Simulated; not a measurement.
HfO$_{2}$:
Space group P4₂/mnm (No. 136); a = 4.8382 Å, b = 4.8382 Å, c = 3.2203 Å, α = 90.00°, β = 90.00°, γ = 90.00°

```json
[
 {"atom": "Hf", "site": "2a", "symmetry": "m.mm", "x": "0.0000", "y": "0.0000", "z": "0.0000"},
 {"atom": "O", "site": "4f", "symmetry": "m.2m", "x": "0.3051", "y": "0.3051", "z": "0.0000"}
]
```

Relaxed at zero pressure with r²SCAN (plane waves, PAW).

**Question.** The volume is lowered by 6 % and shape and atoms relax at that volume. What pressure results, and how do the axes share the change?

**Answer.** 15.8 GPa; a -2.4 %, b -2.4 %, c -1.3 %; the energy rises by 35 meV/atom.

**Question.** The gap sampled on the k-mesh is 4.53 eV before. And after?

**Answer.** 4.76 eV.

**Question.** Give the new structure.

**Answer.** 
Space group P4₂/mnm (No. 136); a = 4.7215 Å, b = 4.7215 Å, c = 3.1785 Å, α = 90.00°, β = 90.00°, γ = 90.00°

```json
[
 {"atom": "Hf", "site": "2a", "symmetry": "m.mm", "x": "0.0000", "y": "0.0000", "z": "0.0000"},
 {"atom": "O", "site": "4f", "symmetry": "m.2m", "x": "0.3046", "y": "0.3046", "z": "0.0000"}
]
```

The phase is kept; no other phase was compared at this pressure.

Space group P4_2/mnm (rutile). The first step of the workflow began from a Materials Project structure, measured or hypothetical; the Crystallography Open Database copy checked does not list it. It is not the phase usual at ambient conditions (monoclinic, space group No. 14). Symmetry was held in the r²SCAN relaxation; whether a distortion lowers the energy is not shown. The run is not spin-polarised. Spin–orbit coupling is left out wherever it is not named.

Potentials: the later of the program's two PAW sets.
